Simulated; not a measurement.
AlN in space group P6_3mc (No. 186; Al on 2a, Al on 2b, N on 2a, N on 2b) at seven volumes, PBE in a plane-wave PAW code, shape and atoms relaxed at each. One row is withheld.

| V (Å³/atom) | P (GPa) | gap on the k-mesh (eV) |
|---|---|---|
| 9.702 | 21.84 | 4.12 |
| 10.021 | ? | ? |
| 10.341 | 6.23 | 4.05 |
| 10.661 | -0.01 | 4.00 |
| 10.981 | -5.39 | 3.75 |
| 11.301 | -10.03 | 3.51 |
| 11.620 | -14.03 | 3.29 |

### Question
Fit the shown pressures and predict the withheld one.

### Answer
P = (3/2)B₀(x^(7/2) − x^(5/2))[1 + (3/4)(B′ − 4)(x − 1)] with x = (V₀/V)^(2/3). Least squares on the six rows gives V₀ = 10.661 Å³/atom, B₀ = 193 GPa, B′ = 3.92. At V = 10.021, x = 1.0421 and P = 13.49 GPa. The run itself gave 13.45 GPa.

### Question
Do the same for the gap.

### Answer
A parabola in y = ln(V/V₀) gives E_g = 3.95 + (-5.0)y + (-33)y² eV; at y = -0.0619 that is 4.13 eV. The run gave 4.09 eV. The parabola is a poor form here: the gap changes slowly with volume up to about V₀ and falls much faster beyond it, as happens when a band edge moves to another k-point, and a smooth curve rounds off that kink.

A made-up cell: these elements were put on the sites of a structure type. Its sites differ from those of the usual phase in this space group: another stacking or structure type. The PBE relaxation kept the symmetry of its start; phonons on a q-mesh show no instability.

Potentials: the later of the program's two PAW sets.
